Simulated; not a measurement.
A generated cell, not matched to a known phase here, of CdAu: P6₃mc (No. 186), hP4; a = 2.8914 Å, b = 2.8914 Å, c = 10.5216 Å, α = 90.00°, β = 90.00°, γ = 120.00°; Cd 2b (0.333, 0.667, 0.055); Au 2b (0.333, 0.667, 0.320). The numbers are results of PBEsol (plane waves to 420 eV, PAW, scalar-relativistic), not measurements. Element references, the lowest calculated here: Au (Fm-3m), Cd (P6₃/mmc).

Total energies (eV/atom, σ → 0; comparable only within this code, potentials and settings):

| phase | E (eV/atom) |
|---|---|
| CdAu (P6₃mc) | -10596.488 |
| Au (Fm-3m) | -13008.842 |
| Cd (P6₃/mmc) | -8184.131 |

### Question
What is the formation energy of this P6₃mc form of CdAu from the elements?

### Answer
E_f = -10596.488 − [1 × (-8184.131) + 1 × (-13008.842)] / 2 = 0.00 eV/atom (0.0 eV per formula unit).

A lower structure of this composition may exist.

Static energies, no anion corrections, no zero-point energy. Values are rounded to 0.01 eV/atom. Not shown to be the ambient phase of their composition (a lower form may be missing, and a cell relaxed within its start's symmetry can be a saddle point): CdAu (P6₃mc). Spin-orbit coupling is missing from these energies, which matters for elements this heavy. The compounds carry no spin polarisation.
